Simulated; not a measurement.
Trial structures of Ca₂SiSe₄

Ca₂SiSe₄ was placed in 8 structures, borrowed from other compounds or built from prototypes, and relaxed with PBEsol and then r2SCAN+rVV10, symmetry kept. Energies are static, from a final single point; gaps are the least over its mesh and special points. Simulated, non-magnetic, generated structures, which need not be known phases.

| start | ends in | volume (Å³/atom) | energy, r2SCAN+rVV10 (meV/atom) | gap, r2SCAN+rVV10 (eV) | shaken (PBEsol) |
| --- | --- | --- | --- | --- | --- |
| Cu2HgI4 type (No. 111) | P-42m | 30.20 | 92 | 1.99 | falls 79 meV |
| K2PdCl4 type (No. 123) | P4/mmm | 26.26 | 229 | metal | falls 228 meV |
| Cu2HgI4 type (No. 121) | I-42m | 32.40 | 65 | 2.77 | falls 98 meV |
| Li2VF4 type (No. 139) | I4/mmm | 25.89 | 280 | metal | falls 274 meV |
| Ti2NiS4 type (No. 12) | C2/m | 22.27 | 116 | 0.26 | returns (7 atoms) |
| Li2MnBr4 type (No. 65) | Cmmm | 26.72 | 80 | 0.34 | returns (7 atoms) |
| Al2ZnS4 type (No. 82) | I-4 | 26.55 | 0 | 2.63 | falls 35 meV |
| K2MgH4 type (No. 139) | I4/mmm | 24.40 | 303 | metal | not tested |

Energies count from the lowest cell; the last column tells what a randomly displaced small cell does when relaxed without symmetry, which tests only the distortions that fit it.

Of the symmetric cells the lowest is the one started from Al2ZnS4 type (No. 82), which ends in I-4 (No. 82), 65 meV an atom below the next (Cu2HgI4 type (No. 121)). With PBEsol alone and the shaken cells counted, the lowest of the cells computed is the shaken one from Al2ZnS4 type (No. 82) (C2), about 35 meV an atom below the lowest symmetric cell, that from Al2ZnS4 type (No. 82). Other structures, not tried here, could lie lower.

The falls are PBEsol's, in meV an atom on the shaken cell's own mesh; a cell that falls isn't a minimum, and its place in the table may change once it distorts.

The cells in order of energy (the first three):
- Al2ZnS4 type (No. 82): I-4, 26.55 Å³ an atom. Around Ca lie 8 Se at 2.97–3.47 Å; around Ca lie 4 Se at 2.87 Å; around Si lie 4 Se at 2.28 Å; around Se lie 1 Si at 2.28 Å and 3 Ca at 2.87–3.47 Å.
- Cu2HgI4 type (No. 121): I-42m, 32.40 Å³ an atom. Around Ca lie 4 Se at 2.83 Å; around Si lie 4 Se at 2.28 Å; around Se lie 1 Si at 2.28 Å and 2 Ca at 2.83 Å.
- Li2MnBr4 type (No. 65): Cmmm, 26.72 Å³ an atom. Around Ca lie 6 Se at 2.88–2.91 Å; around Si lie 6 Se at 2.50–2.57 Å; around Se lie 2 Si at 2.57 Å and 2 Ca at 2.91 Å; around Se lie 1 Si at 2.50 Å and 4 Ca at 2.88 Å.

The lowest symmetric cell:
```xyz
7
Lattice="-3.6004 3.6004 3.5849 3.6004 -3.6004 3.5849 3.6004 3.6004 -3.5849" Properties=species:S:1:pos:R:3 pbc="T T T"
Ca    0.0000    0.0000    3.5849
Ca    3.6004    0.0000    1.7924
Si    0.0000    0.0000    0.0000
Se    1.4640    1.1835   -1.2857
Se    2.1364    2.4169    2.2992
Se    6.0173    1.4640    1.2857
Se   -2.4169    2.1364    4.8705
```

The runs are scalar-relativistic, without spin-orbit coupling.

Wall time of the runs with 7 atoms in the input: r2SCAN+rVV10 single point (8 runs), 15 to 47 s each; r2SCAN+rVV10 relaxation (8 runs), 66 s to 3 min each; PBEsol relaxation (15 runs), 23 s to 4.6 min each. They ran on 4 threads of various Arm Neoverse and Intel Xeon processors. Launch command: `dft run input.yaml --threads 4 --pin off --max-ram 4608MiB --backend cpu --events-out ev --progress --plain --runs-dir out`. Each time covers all that its run computed. The hosts were shared, so the times are rough. The program was a development build.
